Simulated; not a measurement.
Zn: Cd on the Zn sites

Method: DFT PBEsol, scalar-relativistic, plane waves, PAW. (420 eV cutoff, 10×10×10 k-mesh, Gaussian smearing of 0.10 eV, no spin polarisation)

Starting point, cell and atoms relaxed:

```
CELL_PARAMETERS angstrom
3.84157 0.00000 0.00000
0.00000 -3.84157 0.00000
0.00000 0.00000 -3.84157
ATOMIC_POSITIONS crystal
Zn 0.00000 0.50000 0.50000
Zn 0.50000 0.00000 0.50000
Zn 0.50000 0.50000 0.00000
Zn 0.00000 0.00000 0.00000
```

Cd takes some of the 4 Zn sites (atoms counted from 1 in the order above); cell and atoms are relaxed within the symmetry of each ordered start. In these cells symmetry holds every atom in place, which can leave the energies too high. The mixing energy is per mixed site over the two end members in this structure and cell, which needn't be the stable phases, so a gain doesn't show that the mixture is stable. These are small ordered cells, not random alloys.

```
x(Cd) sites with Cd  ΔH_mix (meV/site) V (Å³/atom) excess V (%) space group
0.000           none                0.0        14.17          0.00   Fm-3m (225)
0.250              3               63.5        16.04          1.05   Pm-3m (221)
0.500            2 3               73.8        17.78          1.14  P4/mmm (123)
0.750          2 3 4               50.6        19.41          0.67   Pm-3m (221)
1.000            all                0.0        20.99          0.00   Fm-3m (225)
```

Cost: 5 runs of about 2.8 core-minutes in all, on Intel Xeon Platinum 8259CL (Skylake/Cascade Lake) (shared hosts).